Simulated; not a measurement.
According to the unnamed program at the PBE level (PAW), FeBiO$_{3}$ in the trigonal phase (R-3; Bi on 6c, Fe on 3a, Fe on 3b, O on 18f) relaxes to a = 5.645 Å, c = 13.712 Å. Fe on 3a has 6 nearest neighbours from 2.05 Å (octahedral); Fe on 3b has 6 nearest neighbours from 2.03 Å (octahedral). Its formation energy from the elements is -1.15 eV/atom, with no fitted shifts.

It is gapped at this level: 0.43 eV (indirect). The valence maximum lies at L and the conduction minimum at T. The electron mass is 1.7, 1.7, 1.8 mₑ (principal values). The hole mass is 0.31, 0.93, 1.7 mₑ (principal values). The magnetic state found is antiferromagnetic.

The start of the workflow was typed in or built on a structure type; neither database checked (COD, Materials Project) lists it. It is not the phase usual at ambient conditions (space group No. 161). Symmetry was held in the PBE relaxation, as lowered by the spin order; whether a distortion lowers the energy is not shown. Magnetic state: antiferromagnetic, chosen from 4 collinear starts compared on coarse meshes (ties went to the first, and starts can fall back to one state), not a proven ground state. The volume moved by 16 % from the start of the relaxation. No Hubbard U is applied. The references are the lowest solids computed at this level, not always the standard phases (solids in place of the gases). Spin–orbit coupling is left out wherever it is not named.

Potentials: the later of the program's two PAW sets.
